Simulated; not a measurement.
MoN₃:
```
CELL_PARAMETERS angstrom
      3.94325     0.00000     0.00000
      0.00000     3.94325     0.00000
      0.00000     0.00000     3.94325
ATOMIC_POSITIONS crystal
  Mo 0.00000 0.00000 0.00000
  N  0.00000 0.50000 0.00000
  N  0.50000 0.00000 0.00000
  N  0.00000 0.00000 0.50000
```
The run is spin-polarised; directions of the spins, atom by atom: ↓ ↑ ↑ ↑.

Relaxed with PBEsol. Special points in fractions of this cell's reciprocal vectors: Γ (0.000, 0.000, 0.000); X (0.000, 0.500, 0.000); M (0.500, 0.500, 0.000); R (0.500, 0.500, 0.500).

**Question.** List the band energies nearest the Fermi level at these points for PBEsol (plane waves, PAW).

**Answer.** In eV from the Fermi level; about four levels below and three above (degenerate sets whole), none deeper than 8.9 eV; points with the same levels are listed once.

| k | below | above |
|---|---|---|
| Γ ↑ | -1.00 -1.00 -1.00 -0.15 -0.15 -0.15 | 0.40 0.40 0.40 |
| X ↑ | -2.16 -2.16 -1.36 -0.34 -0.34 | 0.45 3.60 3.60 |
| M ↑ | -3.21 -3.21 -1.77 -1.77 -1.14 | 0.30 3.61 3.61 |
| R ↑ | -5.10 -5.10 -5.10 -4.84 | 0.31 0.31 0.31 |
| Γ ↓ | -1.66 -1.66 -1.66 | 0.03 0.03 0.03 |
| X ↓ | -2.53 -2.53 -1.09 -1.09 -0.81 | 0.08 0.31 1.01 1.01 |
| M ↓ | -2.47 -2.47 -0.41 -0.18 -0.18 | 2.25 4.27 4.27 |
| R ↓ | -4.33 -4.28 -4.28 -4.28 | 2.27 2.27 2.27 |

Space group Pm-3m (ReO3 type). The start of the workflow was typed in or built on a structure type; neither database checked (COD, Materials Project) lists it. Its standing as an ambient phase is unchecked. Symmetry was held in the PBEsol relaxation; its stability against distortions is not shown here. Spin order of the final state: ferrimagnetic, chosen from 5 collinear starts compared on coarse meshes (ties went to the first, and starts can fall back to one state), not a proven ground state. Its formation energy is positive at this level, so the cell may be metastable or incomplete. No Hubbard U is applied. Spin–orbit coupling is left out wherever it is not named.

Potentials: the earlier of the program's two PAW sets. The files were generated under PBE; for other functionals the program regenerates the frozen cores, and for LDA and PBEsol the local potential too.
